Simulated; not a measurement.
Is this Sc₃Ge stable against decomposition?

Method: DFT PBE, scalar-relativistic, plane waves, PAW. All cells share a 420 eV cutoff and Γ-centred k meshes spaced at most about 0.3 Å⁻¹ (about 0.25 or finer for metals, 2π included). No spin polarisation.

Energies over the elements count from the elements' standard structures at the same level, with no fitted energy shifts.

These are static total energies at zero pressure.

The competitors are the elements and 4 reference phases of this chemical system (from databases or known types: Sc5Ge3, Sc5Ge4, ScGe, ScGe2), relaxed at the same level; other known phases may be missing.

The candidate was reached from: Al3Cu type (P4/mmm).

Space group P4/mmm (No. 123). a = 3.335 Å, b = 3.335 Å, c = 7.879 Å, α = 90.00°, β = 90.00°, γ = 90.00°
| atom | site | symmetry | x | y | z |
| --- | --- | --- | --- | --- | --- |
| Sc | 1b | 4/mmm | 0.0000 | 0.0000 | 0.5000 |
| Sc | 2h | 4mm | 0.5000 | 0.5000 | 0.2147 |
| Ge | 1a | 4/mmm | 0.0000 | 0.0000 | 0.0000 |

Question: Is it stable, and against what?

Answer: Not stable. Its formation energy is -0.322 eV/atom. The lowest competing mixture at this composition is this:

```csv
phase,space group,source,share of atoms,ΔE_f (eV/atom)
Sc,-,element,0.3333,0.000
Sc5Ge3,P6_3/mcm (No. 193),Materials Project,0.6667,-0.846
```

The mixture lies at -0.564 eV/atom, and the candidate lies 0.24 eV/atom above it. The candidate matches no cell in the subsets of the Crystallography Open Database and the Materials Project at hand. The margin is far too high for a likely synthesis. Shaken at random and relaxed again it fell by 39 meV/atom, so it probably isn't a firm minimum.
